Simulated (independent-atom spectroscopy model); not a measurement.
## X-ray reflectivity of Cr / SiC

Calculated: specular X-ray reflectivity by Parratt recursion with Névot-Croce roughness and Henke factors; no beam divergence or background; θ is the grazing angle of incidence, not 2θ. Photon energy 8047.8 eV; layers from the top.

| layer | density (g/cm³) | thickness (nm) | roughness of its top (nm) |
| --- | --- | --- | --- |
| Cr | 6.28 | 34.7 | 0.28 |
| SiC | 3.21 | substrate | 0.91 |

(θ (°), log₁₀ R): (0.080, -0.02), (0.110, -0.03), (0.140, -0.04), (0.170, -0.05), (0.200, -0.06), (0.230, -0.08), (0.260, -0.10), (0.290, -0.13), (0.320, -0.20), (0.350, -0.39), (0.380, -0.76), (0.410, -0.99), (0.440, -1.36), (0.470, -1.28), (0.500, -1.62), (0.530, -1.84), (0.560, -1.69), (0.590, -1.92), (0.620, -2.28), (0.650, -2.10), (0.680, -2.11), (0.710, -2.45), (0.740, -2.57), (0.770, -2.39), (0.800, -2.49), (0.830, -2.82), (0.860, -2.82), (0.890, -2.67), (0.920, -2.80), (0.950, -3.09), (0.980, -3.05), (1.010, -2.94), (1.040, -3.06), (1.070, -3.31), (1.100, -3.28), (1.130, -3.18), (1.160, -3.29), (1.190, -3.49), (1.220, -3.48), (1.250, -3.40), (1.280, -3.49), (1.310, -3.66), (1.340, -3.68), (1.370, -3.61), (1.400, -3.67), (1.430, -3.82), (1.460, -3.85), (1.490, -3.81), (1.520, -3.85), (1.550, -3.97)

The reflectivity stays below one half from 0.35° on. Away from its ends the grid shows 10 minima deeper than 0.02 in log₁₀ R, and log₁₀ R is -4.0 at 1.55°.
